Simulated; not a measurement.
TaTe, first-principles data

TaTe (CsCl type, Pm-3m), a = b = c = 3.4191 Å, α = β = γ = 90.00°.

Space group Pm-3m (No. 221), CsCl type; conventional cell a = 3.4191 Å, b = 3.4191 Å, c = 3.4191 Å, α = 90.00°, β = 90.00°, γ = 90.00°.

Method: PBE in a plane-wave PAW code. The cell and atoms are relaxed at this level. Other levels are named where they apply.

### Cell and energy

```yaml
volume_per_atom: 19.99 Å³
density: 12.82 g/cm³
Formation energy from the elements (no fitted shifts): 0.21 eV/atom
```

### Electronic structure

```yaml
electronic_character: metallic (no gap)
Density of states at the Fermi level: 1.2 states/eV per atom (mean over ±0.08 eV)
Gap with spin–orbit coupling: none (metallic)
```

### Mechanics

```yaml
Bulk modulus (Birch–Murnaghan fit): 145 GPa
Pressure derivative B′: 4.7
```

The start of the workflow was typed in or built on a structure type; neither database checked (COD, Materials Project) lists it. Its standing as an ambient phase is unchecked. The PBE relaxation kept the symmetry of its start; its stability against distortions is not shown here. The run is not spin-polarised. Its formation energy is positive at this level, so the cell may be metastable or incomplete. With an odd number of electrons in the cell and no spin polarisation, the count alone makes it a metal. The references are the lowest solids computed at this level, not always the standard phases. Spin–orbit coupling is left out wherever it is not named.

Potentials: the earlier of the program's two PAW sets.
